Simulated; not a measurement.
# ZrN (rock salt): frozen-phonon scan

Relaxed ZrN (rock salt):

```
CELL_PARAMETERS angstrom
      0.00000     4.58618     4.58618
      2.29309     2.29309     4.58618
      2.29309     2.29309     0.00000
ATOMIC_POSITIONS crystal
  N  0.00000 0.00000 0.00000
  N  0.50000 0.00000 0.00000
  Zr 0.00000 0.50000 0.50000
  Zr 0.50000 0.50000 0.50000
```

The atoms are displaced by Q × the pattern below (from a DFPT mode at X = (0.5, 0.5, 0.0), largest move 1; Q in Å), at fixed cell. (q is in reciprocal vectors of the primitive cell; the cell shown is doubled to hold the pattern.)

```json
[
 {"atom": "N1", "x": "0.000", "y": "0.000", "z": "0.486"},
 {"atom": "N2", "x": "0.000", "y": "0.000", "z": "-0.486"},
 {"atom": "Zr3", "x": "0.000", "y": "0.000", "z": "1.000"},
 {"atom": "Zr4", "x": "0.000", "y": "0.000", "z": "-1.000"}
]
```

Computed with r2SCAN (plane waves to 500 eV, PAW, scalar-relativistic). k mesh 17×17×17 (Γ-centred), Fermi-Dirac smearing 0.05 eV. The energy includes the smearing's −TS. Stress and pressure are positive under compression. With partly filled bands, energies and forces of such displacements shift with the k mesh and the smearing. ZrN is run without spin polarisation. ZrN was relaxed with its symmetry unable to fall. The zero of ΔE is the undisplaced structure.

| Q (Å) | ΔE (meV/cell) | P (GPa) | −dE/dQ from forces (eV/Å) |
|---|---|---|---|
| -0.280 | 1557 | 9.2 | 12.580 |
| -0.233 | 1039 | 6.5 | 9.710 |
| -0.187 | 644 | 4.2 | 7.269 |
| -0.140 | 356 | 2.4 | 5.148 |
| -0.093 | 157 | 1.1 | 3.388 |
| -0.047 | 39 | 0.3 | 1.681 |
| 0.000 | 0 | 0.0 | 0.000 |
| 0.047 | 39 | 0.3 | -1.681 |
| 0.093 | 157 | 1.1 | -3.388 |
| 0.140 | 356 | 2.4 | -5.148 |
| 0.187 | 644 | 4.2 | -7.269 |
| 0.233 | 1039 | 6.5 | -9.710 |
| 0.280 | 1557 | 9.2 | -12.580 |

Derived quantities:

The energy at Q = 0.280 Å comes out as 1557 meV/cell. Space group of the distorted cell: P4/nmm (No. 129), lowered from Fm-3m. Symmetry of the curve: even: the same for both signs. Shape of the curve: a single well with its minimum at or next to zero displacement. Harmonic wavenumber from the curvature (finite differences): 227 cm⁻¹.

The 13 points together took around 6 core-minutes (rough).

(A displaced cell: forces are minus the slopes of the energy, force constants its curvatures, and phonons follow from these.)
